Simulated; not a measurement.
Ag:
```xyz
1
Lattice="2.6849 0.0000 0.0000 0.0000 2.6849 0.0000 0.0000 0.0000 2.6849" Properties=species:S:1:pos:R:3 pbc="T T T"
Ag     0.0000     0.0000     0.0000
```

Relaxed with PBEsol. Special points in fractions of this cell's reciprocal vectors: Γ (0.000, 0.000, 0.000); X (0.000, 0.500, 0.000); M (0.500, 0.500, 0.000); R (0.500, 0.500, 0.500).

Question: List the band energies nearest the Fermi level at these points for plane-wave PAW PBEsol.

Answer: In eV from the Fermi level; about four levels below and three above (degenerate sets whole), none deeper than 8.9 eV; … stands for higher levels left out; points with the same levels are listed once.

| k | below | above |
|---|---|---|
| Γ | -5.96 -5.96 -2.65 -2.65 -2.65 | … |
| X | -3.73 -3.73 -2.55 -0.69 | … |
| M | -5.11 -3.53 -3.53 -1.80 | … |
| R | -5.37 -5.37 -5.37 -1.74 -1.74 | … |

Space group Pm-3m (simple cubic). A made-up cell: these elements were put on the sites of a structure type; neither database checked (COD, Materials Project) lists it. It is not the phase usual at ambient conditions (space group No. 225). The cell was relaxed with PBEsol under the symmetry of its start. At this level the phase is mechanically unstable. No spin polarisation was allowed. Scalar-relativistic: spin–orbit coupling is off unless named, which matters more the heavier the elements.

Potentials: the earlier of the program's two PAW sets. The files were generated under PBE; for other functionals the program regenerates the frozen cores, and for LDA and PBEsol the local potential too.
